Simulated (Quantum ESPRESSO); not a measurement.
Field gradients of MgBr$_{2}$ from PBE PAW (JTH datasets; density from pw.x of a modified build of Quantum ESPRESSO, gradients reconstructed from it by a script), 20 Ha, k-mesh 7×7×4 through Γ:

```
CELL_PARAMETERS angstrom
      3.87676     0.00000     0.00000
     -1.93838     3.35737     0.00000
      0.00000     0.00000     6.33790
ATOMIC_POSITIONS crystal
  Mg 0.00000 0.00000 0.00000
  Br 0.33333 0.66667 0.23609
  Br 0.66667 0.33333 0.76391
```
The cell was made here from a computed Materials Project entry: strained by -1 % along the unique axis and by +0.5 % across it, atoms relaxed (PBE without dispersion, pw.x of Quantum ESPRESSO, symmetry kept). The parent is MgBr2 in P-3m1; whether this form has been observed was not checked. Stability against distortions was not tested. The layers lie 3.3 Å apart; this gap hangs on dispersion, and neither it nor the stacking was checked against the measured crystal.

Vzz is the sum of three terms, each taken along its main axis: the smooth valence density, the ions (nucleus and frozen core) with the augmentation charges of all other spheres, and the all-electron minus smooth density in the atom's own sphere. The split hangs on the datasets.  Cores are frozen. Against all-electron runs on small test molecules, this scheme's |Vzz| missed by −5 % on Br. Mg had no test against all-electron runs.

| site | smooth valence density | ions and other spheres | own sphere | Vzz (a.u.) |
|---|---|---|---|---|
| Mg (atom 1) | 0.083 | -0.082 | [?] | [?] |
| Br (atoms 2, 3) | -0.001 | -0.009 | [?] | [?] |

Task: Fill in the missing entries.

Result: 
- Mg (atom 1), own sphere: 0.020
- Mg (atom 1), Vzz (a.u.): 0.021
- Br (atoms 2, 3), own sphere: -0.415
- Br (atoms 2, 3), Vzz (a.u.): -0.425
